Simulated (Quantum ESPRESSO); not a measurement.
pw.x input (Quantum ESPRESSO 7.5; LDA, PseudoDojo standard norm-conserving files, scalar-relativistic):

```
&CONTROL
  calculation = 'scf'
  pseudo_dir = './pseudo'
  outdir = './out'
  tprnfor = .true.
  tstress = .true.
/
&SYSTEM
  ibrav = 0
  nat = 8
  ntyp = 2
  ecutwfc = 74.0
  ecutrho = 296.0
  occupations = 'smearing'
  smearing = 'fd'
  degauss = 0.002
  nbnd = 10
/
&ELECTRONS
  conv_thr = 8e-10
/
ATOMIC_SPECIES
H 1.0080 H.upf
Al 26.9815 Al.upf
CELL_PARAMETERS angstrom
  2.203700138000   1.272306868000   3.903530000000
 -2.203700138000   1.272306868000   3.903530000000
  0.000000000000  -2.544613735000   3.903530000000
ATOMIC_POSITIONS crystal
H   0.382620000000   0.750000000000   0.117380000000
H   0.617380000000   0.250000000000   0.882620000000
H   0.117380000000   0.382620000000   0.750000000000
H   0.882620000000   0.617380000000   0.250000000000
H   0.750000000000   0.117380000000   0.382620000000
H   0.250000000000   0.882620000000   0.617380000000
Al   0.500000000000   0.500000000000   0.500000000000
Al   0.000000000000   0.000000000000   0.000000000000
K_POINTS automatic
8 8 8 0 0 0
```

End of the output:

```

[...]
     the Fermi energy is     2.5194 ev
!    total energy              =     -16.35433999 Ry
     estimated scf accuracy    <          5.1E-12 Ry
     smearing contrib. (-TS)   =      -0.00000000 Ry
     internal energy E=F+TS    =     -16.35433999 Ry
     The total energy is F=E-TS. E is the sum of the following terms:
     one-electron contribution =       4.74853388 Ry
     hartree contribution      =       1.63013499 Ry
     xc contribution           =      -8.64296303 Ry
     ewald contribution        =     -14.09004583 Ry
     convergence has been achieved in   8 iterations
     Forces acting on atoms (cartesian axes, Ry/au):
     atom    1 type  1   force =     0.00173160    0.00299922   -0.00000000
     atom    2 type  1   force =    -0.00173160   -0.00299922    0.00000000
     atom    3 type  1   force =    -0.00346321    0.00000000    0.00000000
     atom    4 type  1   force =     0.00346321    0.00000000    0.00000000
     atom    5 type  1   force =     0.00173160   -0.00299922    0.00000000
     atom    6 type  1   force =    -0.00173160    0.00299922   -0.00000000
     atom    7 type  2   force =     0.00000000   -0.00000000    0.00000000
     atom    8 type  2   force =    -0.00000000   -0.00000000   -0.00000000
     Total force =     0.008483     Total SCF correction =     0.000000
     Computing stress (Cartesian axis) and pressure
          total   stress  (Ry/bohr**3)                   (kbar)     P=       -3.56
  -0.00002048   0.00000000   0.00000000           -3.01        0.00        0.00
   0.00000000  -0.00002048   0.00000000            0.00       -3.01        0.00
   0.00000000   0.00000000  -0.00003169            0.00        0.00       -4.66
```
In a gapped system the printed Fermi energy is only some level inside the gap.

Geometry of the Materials Project entry, not relaxed at this level.
